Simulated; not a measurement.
CaO:
```cif
data_CaO
_chemical_formula_sum 'Ca1 O1'
_space_group_name_H-M_alt 'P 1'
_space_group_IT_number 1
_cell_length_a 3.39274
_cell_length_b 3.39274
_cell_length_c 3.39274
_cell_angle_alpha 60.000
_cell_angle_beta 60.000
_cell_angle_gamma 60.000
loop_
_space_group_symop_operation_xyz
  'x, y, z'
loop_
_atom_site_label
_atom_site_type_symbol
_atom_site_fract_x
_atom_site_fract_y
_atom_site_fract_z
_atom_site_occupancy
Ca1 Ca 0.00000 0.00000 0.00000 1
O1 O 0.50000 0.50000 0.50000 1
```

This is the HSE06-relaxed structure.

Task: All from DFT-HSE06 with PAW potentials, unless another level is named. Predict the smallest direct gap on the standard path.

Result: 5.73 eV.

Task: And the band gap?

Result: 5.31 eV (indirect).

Task: And the valence-band maximum?

Result: at Γ.

Space group Fm-3m (rock salt). The HSE06 relaxation kept the symmetry of its start. The hybrid was solved on a coarse mesh, the path and, where they were found, the r²SCAN edge points; its band edges are the extreme levels among these.

Potentials: the later of the program's two PAW sets.
